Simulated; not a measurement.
**Ac3Zn in the antiAuCu3 structure**

Computed with an electronic-structure code (plane waves, PAW, 600 eV cutoff): PBEsol, scalar-relativistic, no spin polarisation, 6×6×6 k-mesh, Gaussian smearing of 0.05 eV. The datasets are the program's generated set soft_2.

```
CELL_PARAMETERS angstrom
5.16124 0.00000 0.00000
0.00000 5.16124 0.00000
0.00000 0.00000 5.16124
ATOMIC_POSITIONS crystal
Ac 0.00000 0.50000 0.50000
Ac 0.50000 0.50000 0.00000
Ac 0.50000 0.00000 0.50000
Zn 0.00000 0.00000 0.00000
```

The start was a prototype's sites filled with these elements, not a measured cell.

The cell is relaxed to zero pressure at this level.

The cell has space group Pm-3m (read at 0.01 Å). In it the stress is 0.00, 0.00, 0.00, 0.00, 0.00, 0.00 GPa and the largest force component 0.000 eV/Å. Each change below starts from this cell, without further relaxation. Stress is in GPa, positive in compression, in the order xx, yy, zz, yz, xz, xy; energies are counted from the cell above and are free energies with the smearing's entropy, which match forces and stress in a metal.

Q: What happens when atom 4 (Zn) is moved by 0.05 Å along x?

A: The energy changes by 0.5 meV per cell, and the force on it along the shift is -0.0215 eV/Å (−F/u = 0.43 eV/Å²). Stress: 0.01, 0.01, 0.01, 0.00, 0.00, 0.00.
| atom | Fx (eV/Å) | Fy | Fz |
| --- | --- | --- | --- |
| Ac1 | 0.020 | 0.000 | 0.000 |
| Ac2 | 0.001 | 0.000 | 0.000 |
| Ac3 | 0.001 | 0.000 | 0.000 |
| Zn4 | -0.021 | 0.000 | 0.000 |

Q: What stress follows from an engineering strain of -1 % in xz, atoms carried along?

A: 0.01, 0.00, 0.01, 0.00, 0.21, 0.00 GPa; the energy changes by 0.9 meV per cell.
The change of the stress over the strain gives a clamped-atom stiffness of about 21 GPa for this component.

No spin–orbit coupling, a notable omission for heavy elements.

Cost: 3 timed runs behind this (PBEsol single point; inputs of 4 atoms) needed 23 to 41 s of wall time each, on 4 threads (processor not recorded). Launch command: `dft run input.yaml --threads 4 --pin off --max-ram 4096MiB --backend cpu --events-out ev --progress --plain --runs-dir out`. The program was a development build.
